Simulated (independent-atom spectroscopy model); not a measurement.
Simulated ion backscattering from a thin film (Rutherford cross sections with L'Ecuyer screening, mean atomic weights, no energy loss or resonances); ideal resolution, and atoms about as light as the ion give no peak. Conditions: 0.3 MeV ¹H ions, scattering angle 160°.

Q: Which composition gives this spectrum?

```
energy (keV)  relative intensity
       261.0                 2.1
       285.5                84.5
       289.3                22.9
       291.7               100.0
```

In this model the signal per atom, relative to the largest, is 0.0621 for the peak at 261.0, 0.362 for the peak at 285.5, 0.686 for the peak at 289.3, 1.00 for the peak at 291.7.

A. La₂Si₃AgSe₈
B. La₂Si₂Ag₂Se₅
C. La₃SiAgSe₇
D. La₂Si₂AgSe₆

A: C. Assignments: 261.0 Si, 285.5 Se, 289.3 Ag, 291.7 La. Intensity over signal per atom gives Si 2.1/0.0621 ≈ 33, Se 84.5/0.362 ≈ 230, Ag 22.9/0.686 ≈ 33, La 100.0/1.00 ≈ 100, in the ratio 1 : 7 : 1 : 3.
